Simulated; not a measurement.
Ir (fcc (Cu type), Fm-3m) at seven volumes, DFT-PBEsol with PAW potentials, scaled uniformly. One row is withheld.

```json
[
 {"V (Å³/atom)": "12.782", "P (GPa)": "46.22"},
 {"V (Å³/atom)": "13.203", "P (GPa)": "27.98"},
 {"V (Å³/atom)": "13.625", "P (GPa)": "12.73"},
 {"V (Å³/atom)": "14.046", "P (GPa)": "0.00"},
 {"V (Å³/atom)": "14.468", "P (GPa)": "-10.62"},
 {"V (Å³/atom)": "14.889", "P (GPa)": "-19.47"},
 {"V (Å³/atom)": "15.310", "P (GPa)": "?"}
]
```

### Question
Fit the shown pressures and predict the withheld one.

### Answer
P = (3/2)B₀(x^(7/2) − x^(5/2))[1 + (3/4)(B′ − 4)(x − 1)] with x = (V₀/V)^(2/3). Least squares on the six rows gives V₀ = 14.047 Å³/atom, B₀ = 387 GPa, B′ = 5.00. At V = 15.310, x = 0.9442 and P = -26.88 GPa. The run itself gave -26.81 GPa.

The PBEsol relaxation kept the symmetry of its start. The run is not spin-polarised. Scalar-relativistic: spin–orbit coupling is off unless named, which matters more the heavier the elements.

Potentials: the earlier of the program's two PAW sets. The files were generated under PBE; for other functionals the program regenerates the frozen cores, and for LDA and PBEsol the local potential too.
